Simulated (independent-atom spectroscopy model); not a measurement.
## Angle-resolved photoemission from 6.9 nm Bi₂Se₃ on Al₂O₃

Calculated: angle-resolved photoelectron peak ratio of a uniform film on a substrate, with effective attenuation lengths from TPP-2M inelastic mean free paths (nominal band gaps) corrected for elastic scattering by the single-scattering albedo, Dirac-Hartree-Slater cross sections, magic-angle geometry in the dipole approximation. Angles are from the surface normal. Film Bi₂Se₃ (6.26 g/cm³) on Al₂O₃ (3.95 g/cm³), photon energy 1253.6 eV, peaks Bi 4f7/2 (film) and O 1s (substrate).

Attenuation lengths: 1.99 nm for the film peak in the film, 1.43 nm for the substrate peak in the film and 1.62 nm in the substrate.

The ratio is R = R∞·[1 − exp(−d/(L_f cos θ))]/exp(−d/(L_s cos θ)), with L_f and L_s the first two lengths and R∞ = 0.9807 the ratio of the bulk signals, which holds the third.

| emission angle (°) | film/substrate ratio |
| --- | --- |
| 0 | 117 |
| 10 | 126 |
| 20 | 160 |
| 30 | 249 |
